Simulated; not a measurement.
Bi in space group P4/nmm (No. 129; Bi on 2c) at seven volumes, the unnamed program at the PBEsol level (PAW), shape and atoms relaxed at each. The height z of the Bi site falls from 0.612 at the smallest volume to 0.501 at the largest; at the two largest volumes the structure is all but simple cubic. One row is withheld.

| V (Å³/atom) | P (GPa) |
|---|---|
| 30.213 | 5.13 |
| 31.209 | 3.07 |
| 32.205 | 1.47 |
| 33.201 | 0.00 |
| 34.197 | ? |
| 35.193 | -2.43 |
| 36.189 | -3.52 |

### Question
Fit the shown pressures and predict the withheld one.

### Answer
P = (3/2)B₀(x^(7/2) − x^(5/2))[1 + (3/4)(B′ − 4)(x − 1)] with x = (V₀/V)^(2/3). Least squares on the six rows gives V₀ = 33.182 Å³/atom, B₀ = 46.4 GPa, B′ = 3.35. At V = 34.197, x = 0.9801 and P = -1.33 GPa. The run itself gave -1.23 GPa. The fit lays one smooth curve across the change towards simple cubic, so its V₀, B₀ and B′ don't describe a single unchanging structure.

The first step of the workflow began from a Materials Project structure, measured or hypothetical; the Crystallography Open Database copy checked does not list it. It is not the phase usual at ambient conditions (space group No. 166). The PBEsol relaxation kept the symmetry of its start; of distortions, only those at the zone centre were tested. Spin–orbit coupling is left out wherever it is not named.

Potentials: the earlier of the program's two PAW sets. The files were generated under PBE; for other functionals the program regenerates the frozen cores, and for LDA and PBEsol the local potential too.
